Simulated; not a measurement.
Problem. A sheet of Ge2H (diamond (111) sheet of 2 bilayers, P-3m1 in the vacuum cell, 6 atoms) is relaxed with DFT-PBE with PAW potentials. What in-plane lattice and thickness result?

Solution. a = 4.066 Å; 7.16 Å between the outermost nuclei.

Valence-band maximum: at Γ. Conduction-band minimum: at Γ. Ionisation potential (Kohn–Sham): 4.64 eV. Electron affinity (Kohn–Sham): 4.05 eV. Electron effective mass, in the valley at Γ: 0.068 mₑ. Hole effective mass, in the valley at Γ: band 1: 0.62 mₑ; band 2: 0.041 mₑ. Electron effective mass with spin–orbit coupling, in the valley at Γ: 0.067 mₑ. Hole effective mass with spin–orbit coupling, in the valley at Γ: 0.067 mₑ. Gap with spin–orbit coupling: 0.50 eV.

The layer was typed in or built on a layer type; whether it exists free-standing was not checked. The cell was relaxed with PBE under the symmetry of its start; whether a distortion lowers the energy is not shown. Spin–orbit coupling is left out wherever it is not named.

Potentials: the later of the program's two PAW sets.
